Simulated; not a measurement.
All cells below were computed with r2SCAN (plane-wave PAW, no spin polarisation, atoms fixed as given).

Task: Rank them by pressure, from most stretched to most compressed.
A.
TaGa3 (500 eV, 10×10×10 mesh on the cell that ran, as a rule the primitive one, fermi-dirac 0.1 eV)
```cif
data_structure
_symmetry_space_group_name_H-M 'I4/mmm'
_symmetry_Int_Tables_number 139
_cell_length_a 3.7852
_cell_length_b 3.7852
_cell_length_c 8.7634
_cell_angle_alpha 90.000
_cell_angle_beta 90.000
_cell_angle_gamma 90.000
_cell_volume 125.56
loop_
_atom_site_label
_atom_site_type_symbol
_atom_site_symmetry_multiplicity
_atom_site_Wyckoff_symbol
_atom_site_fract_x
_atom_site_fract_y
_atom_site_fract_z
_atom_site_occupancy
Ta1 Ta 2 a 0.00000 0.00000 0.00000 1
Ga1 Ga 2 b 0.50000 0.50000 0.00000 1
Ga2 Ga 4 d 0.00000 0.50000 0.75000 1
```
B.
LaAs (500 eV, 10×10×10 mesh on the cell that ran, as a rule the primitive one, gaussian 0.251 eV)
```cif
data_structure
_symmetry_space_group_name_H-M 'Fm-3m'
_symmetry_Int_Tables_number 225
_cell_length_a 6.0687
_cell_length_b 6.0687
_cell_length_c 6.0687
_cell_angle_alpha 90.000
_cell_angle_beta 90.000
_cell_angle_gamma 90.000
_cell_volume 223.50
loop_
_atom_site_label
_atom_site_type_symbol
_atom_site_symmetry_multiplicity
_atom_site_Wyckoff_symbol
_atom_site_fract_x
_atom_site_fract_y
_atom_site_fract_z
_atom_site_occupancy
La1 La 4 a 0.00000 0.00000 0.00000 1
As1 As 4 b 0.50000 0.00000 0.00000 1
```
C.
KF (500 eV, 8×8×8 mesh on the cell that ran, as a rule the primitive one, fermi-dirac 0.1 eV)
```
K F
1.0
     0.00000    2.63826    2.63826
     2.63826    0.00000    2.63826
     2.63826    2.63826    0.00000
K F
1 1
Direct
  0.00000 0.00000 0.00000
  0.50000 0.50000 0.50000
```

Result: A (-1.1 GPa), C (0.9 GPa), B (5.1 GPa).

Origins: TaGa3, a database entry at a rescaled volume; LaAs, a known structure type with other elements, at an estimated volume; KF, a database entry at a rescaled volume. Caveats for one or more cells: wide smearing.

Run times: 3 timed runs behind this (inputs of 2 to 4 atoms) needed 10 to 71 s of wall time each, on one thread (processor not recorded). The program was a development build.
